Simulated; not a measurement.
Data:

Si2MoN4:
```cif
data_Mo2N8Si4
_chemical_formula_sum 'Mo2 N8 Si4'
_space_group_name_H-M_alt 'P 1'
_space_group_IT_number 1
_cell_length_a 2.89206
_cell_length_b 2.89206
_cell_length_c 20.66605
_cell_angle_alpha 90.000
_cell_angle_beta 90.000
_cell_angle_gamma 120.000
loop_
_space_group_symop_operation_xyz
  'x, y, z'
loop_
_atom_site_label
_atom_site_type_symbol
_atom_site_fract_x
_atom_site_fract_y
_atom_site_fract_z
_atom_site_occupancy
Mo1 Mo 0.33333 0.66667 0.25000 1
Mo2 Mo 0.66667 0.33333 0.75000 1
N1 N 0.66667 0.33333 0.31015 1
N2 N 0.33333 0.66667 0.81015 1
N3 N 0.33333 0.66667 0.68985 1
N4 N 0.66667 0.33333 0.18985 1
Si1 Si 0.66667 0.33333 0.39431 1
Si2 Si 0.33333 0.66667 0.89431 1
Si3 Si 0.33333 0.66667 0.60569 1
Si4 Si 0.66667 0.33333 0.10569 1
N5 N 0.00000 0.00000 0.41895 1
N6 N 0.00000 0.00000 0.91895 1
N7 N 0.00000 0.00000 0.58105 1
N8 N 0.00000 0.00000 0.08105 1
```

This is the PBE+D3(BJ)-relaxed structure.

Q: All from DFT-PBE+D3(BJ) with PAW potentials, unless another level is named. Give the hole effective mass with spin–orbit coupling.

A: 1.2, 1.2, 1.3 mₑ (principal values).

Q: Predict the formation energy from the elements (no fitted shifts).

A: -94 kJ/mol-atom.

Q: What about the gap with spin–orbit coupling?

A: 1.72 eV.

Q: Give the weight of the conduction-edge state by species (Voronoi cells).

A: Mo 77 %, N 22 %.

Q: Predict the valence-band maximum.

A: at Γ.

Space group P6_3/mmc. The start of the workflow was typed in or built on a structure type; neither database checked (COD, Materials Project) lists it. Whether it is the stable phase at ambient conditions was not checked. Symmetry was held in the PBE+D3(BJ) relaxation; whether a distortion lowers the energy is not shown. The workflow began spin-polarised and lost its moments. The references are the lowest solids computed at this level, not always the standard phases (solids in place of the gases). Spin–orbit coupling is left out wherever it is not named.

Potentials: the later of the program's two PAW sets.
